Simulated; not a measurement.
Given:

K2PtC2:
```
CELL_PARAMETERS angstrom
      5.09782     0.00000     0.00000
     -2.54891     4.41484     0.00000
      0.00000     0.00000     5.19088
ATOMIC_POSITIONS crystal
  K  0.33333 0.66667 0.77455
  K  0.66667 0.33333 0.22545
  Pt 0.00000 0.00000 0.50000
  C  0.00000 0.00000 0.87734
  C  0.00000 0.00000 0.12266
```

This is the PBEsol-relaxed structure. Cartesian axes are those of the cell as given.

Q: All from the unnamed program at the PBEsol level (PAW), unless another level is named. Give the bulk modulus (Birch–Murnaghan fit).

A: 284 kbar.

Q: Give the elastic constants (relaxed ions, GPa).

A: C11 = 40.6, C12 = 18.1, C13 = 9.3, C14 = -3.5, C33 = 370, C44 = 6.2.

Space group P-3m1. The workflow started from a Materials Project entry (that database holds measured and hypothetical structures alike); the Crystallography Open Database copy checked does not list it. Its standing as an ambient phase is unchecked. The PBEsol relaxation kept the symmetry of its start; its stability against distortions is not shown here. No spin polarisation was allowed. Scalar-relativistic: spin–orbit coupling is off unless named, which matters more the heavier the elements.

Potentials: the later of the program's two PAW sets.
